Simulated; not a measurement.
ZrSiO$_{4}$ in space group I4_1/amd (No. 141; Zr on 4a, Si on 4b, O on 16h) at seven volumes, DFT-PBE with PAW potentials, shape and atoms relaxed at each. One row is withheld.

```json
[
 {"V (Å³/atom)": "10.183", "P (GPa)": "23.96", "gap on the k-mesh (eV)": "5.15"},
 {"V (Å³/atom)": "10.519", "P (GPa)": "14.55", "gap on the k-mesh (eV)": "4.96"},
 {"V (Å³/atom)": "10.854", "P (GPa)": "?", "gap on the k-mesh (eV)": "?"},
 {"V (Å³/atom)": "11.190", "P (GPa)": "0.01", "gap on the k-mesh (eV)": "4.60"},
 {"V (Å³/atom)": "11.526", "P (GPa)": "-5.44", "gap on the k-mesh (eV)": "4.44"},
 {"V (Å³/atom)": "11.862", "P (GPa)": "-9.83", "gap on the k-mesh (eV)": "4.28"},
 {"V (Å³/atom)": "12.197", "P (GPa)": "-13.23", "gap on the k-mesh (eV)": "4.10"}
]
```

Question: Fit the shown pressures and predict the withheld one.

Answer: Third-order Birch–Murnaghan: P = (3/2)B₀(x^(7/2) − x^(5/2))[1 + (3/4)(B′ − 4)(x − 1)] with x = (V₀/V)^(2/3). Least squares on the six rows gives V₀ = 11.190 Å³/atom, B₀ = 196.4 GPa, B′ = 5.54. At V = 10.854, x = 1.0205 and P = 6.52 GPa. The run itself gave 6.63 GPa.

Question: Do the same for the gap.

Answer: A parabola in y = ln(V/V₀) gives E_g = 4.61 + (-5.8)y + (0)y² eV; at y = -0.0305 that is 4.78 eV. The run gave 4.78 eV.

Symmetry was held in the PBE relaxation. The run is not spin-polarised. Scalar-relativistic: spin–orbit coupling is off unless named, which matters more the heavier the elements.

Potentials: the later of the program's two PAW sets.
